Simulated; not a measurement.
Formation energy of AuCu3-type PaHg3

Method: PBE with spin–orbit coupling; two-component spinors; PAW, 420 eV, 8×8×8 k-mesh, Gaussian smearing of 0.05 eV; PAW files: the program's generated set soft_2.

The cell came from substitution into a structure type; no database entry of this phase was matched, which doesn't show that none exists.

Symmetry: Pm-3m, No. 221, cubic system. The conventional cell has a = 4.624 Å, b = 4.624 Å, c = 4.624 Å, α = 90.00°, β = 90.00°, γ = 90.00°. Pa (site symmetry m-3m) is surrounded by 12 Hg at 3.27 Å. Hg (site symmetry 4/mmm) is surrounded by 4 Pa at 3.27 Å and 8 Hg at 3.27 Å. (Shells end 15 % past the nearest neighbour.)

The elements were computed in their standard states with the same datasets, cutoff and functional (metals past bismuth relaxed, though not below 94.5 % of their measured volumes, the rest of the way estimated from pressure and bulk modulus). The compound's run is ferromagnetic, with site spin moments Pa 0.45 μB. Total energies depend on the potentials used, so only differences within one code and one set of settings carry meaning.

Energy of the relaxed cell (4 atoms, smearing extrapolated to zero): -55288.676 eV. Elements, in eV/atom: Pa -13726.716, Hg -13854.044.

Q: What is the formation energy?

A: [-55288.676 − (1 × -13726.716 + 3 × -13854.044)] / 4 = 0.04 eV/atom, or 4 kJ per mole of atoms.

The value is for 0 K, without zero-point energy. A positive value means that this structure is unstable even against the elements at this level.

Site moments are of spin, integrated over Gaussian weights of 0.5 Å, which gives about a tenth less on f atoms than spheres do. Only parallel moments were tried, so the real magnetic order may be another.

On the Pa 5f shell the spin moment is 0.54 μB and the orbital moment 0.58 μB, opposed to it, 0.04 μB net (projected on atomic orbitals, along the moments' axis).

The run behind this (4 atoms in its input, 3 SCF iterations) took 2.3 min of wall time on 4 threads (processor not recorded). The program was a development build.
